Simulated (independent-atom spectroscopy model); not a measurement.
## X-ray reflectivity of AlN / HfO₂ / GaAs

Simulated: specular X-ray reflectivity by Parratt recursion with Névot-Croce roughness and Henke factors; no beam divergence or background; θ is the grazing angle of incidence, not 2θ. Photon energy 17479.3 eV; layers from the top.

```csv
layer,density (g/cm³),thickness (nm),roughness of its top (nm)
AlN,2.83,13.5,0.71
HfO₂,8.57,4.9,0.28
GaAs,5.32,substrate,0.33
```

```
θ (°)  log₁₀ R
 0.07     0.00
 0.09    -0.01
 0.11    -0.01
 0.13    -0.05
 0.15    -0.50
 0.17    -0.72
 0.19    -0.75
 0.21    -0.94
 0.23    -1.28
 0.25    -1.71
 0.27    -1.85
 0.29    -1.79
 0.31    -1.84
 0.33    -2.06
 0.35    -2.46
 0.37    -3.07
 0.39    -3.53
 0.41    -3.39
 0.43    -3.35
 0.45    -3.38
 0.47    -3.38
 0.49    -3.37
 0.51    -3.46
 0.53    -3.66
 0.55    -3.78
 0.57    -3.60
 0.59    -3.41
 0.61    -3.35
 0.63    -3.41
 0.65    -3.57
 0.67    -3.79
 0.69    -3.92
 0.71    -3.93
 0.73    -3.94
 0.75    -4.04
 0.77    -4.25
 0.79    -4.57
 0.81    -4.97
 0.83    -5.30
 0.85    -5.36
 0.87    -5.17
 0.89    -4.94
 0.91    -4.76
 0.93    -4.68
 0.95    -4.67
 0.97    -4.69
 0.99    -4.70
 1.01    -4.68
 1.03    -4.66
 1.05    -4.67
 1.07    -4.73
 1.09    -4.83
 1.11    -4.95
 1.13    -5.07
 1.15    -5.19
 1.17    -5.32
 1.19    -5.47
 1.21    -5.65
 1.23    -5.85
 1.25    -5.99
```

The reflectivity stays below one half from 0.15° on. Away from its ends the grid shows 5 minima deeper than 0.02 in log₁₀ R, and log₁₀ R is -6.0 at 1.25°.
